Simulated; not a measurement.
Surface loss at microwave frequencies, Drude damping in the near infrared and electronic heat conduction all follow from the resistivity and the plasma energy of a metal.

fcc Al serves as the reference. Frequency 30 GHz, photon energy 1.0 eV, T = 300 K, Lorenz number 2.44×10⁻⁸ WΩ/K². All rows are cubic metals, run without spin polarisation.

Computed with a plane-wave PAW program. resistivity, plasma energy, N(E_F): PBEsol, Boltzmann equation with harmonic phonons, 300 K, mean over directions.

Whether these are the forms stable at ambient conditions was not checked: LuRh3B (cubic perovskite). No claim is made that these are known or stable phases: RhSi (P2₁3, cP8). Spin–orbit coupling is left out unless named.

Definitions used: R_s = √(πfμ₀ρ) = 6.283 mΩ × √(f ρ); ħγ = ħε₀ω_p²ρ = 0.1345 meV × (ħω_p)² ρ; quality = ω/γ; κ_e = L₀T/ρ = 732/ρ.

```csv
crystal,ρ (μΩ·cm),ħω_p (eV),N(E_F) (states/eV/atom),surface resistance (mΩ),damping ħγ (meV),Drude quality,electronic κ (W/(m·K))
Mo3Si (Pm-3n),14,5.6,0.44,130,59.1,17,52
"fcc Al, reference",2.3,12.4,0.40,52,47.6,21,320
LuRh3B (cubic perovskite),22,3.8,0.72,160,27.8,36,33
"RhSi (P2₁3, cP8)",62,1.4,0.14,270,16.3,61,12
```

**Question.** A slip was made in one value of «damping ħγ (meV)» and carried on. Locate it and redo the row.

**Answer.** The row of LuRh3B (cubic perovskite) shows 27.8. From its own inputs, ħγ = 0.1345 × 3.8² × 22 = 42.7 meV. Carried on: Drude quality: 1000/42.7 = 23. The other rows agree with the rules.

With the correction: In order of Drude quality, highest first: RhSi (P2₁3, cP8) (61 ± 11), LuRh3B (cubic perovskite) (23 ± 4.4) ≈ fcc Al (21 ± 3.9) ≈ Mo3Si (17 ± 3.2). The ± follows from allowances picked for this note (resistivity 12 %, plasma energy 4 %, 12 % for the model), carried to first order and added in quadrature; ≈ joins neighbours closer than their two ± added in quadrature. 1 of the 3 others clearly beat the reference on this figure.

Only phonon scattering is included, so films lose more. Interband absorption, often the larger optical loss, is outside the Drude quality. Resistivities move by up to 12 % from half the mesh. The rows are a sample of cubic metals; oxides, V to Ni (no spin in these runs) and Tl, Pb, Bi were not drawn. Limits of the draw: cubic metals without O, V to Ni, Tl, Pb or Bi. As a rule kept out of such tables: 4f compounds, open-shell compounds run without a Hubbard term, cells found unstable in the tests at hand, cells close to a higher symmetry, and runs set to a pressure or over 12 % in volume from the crystal's fullest run.
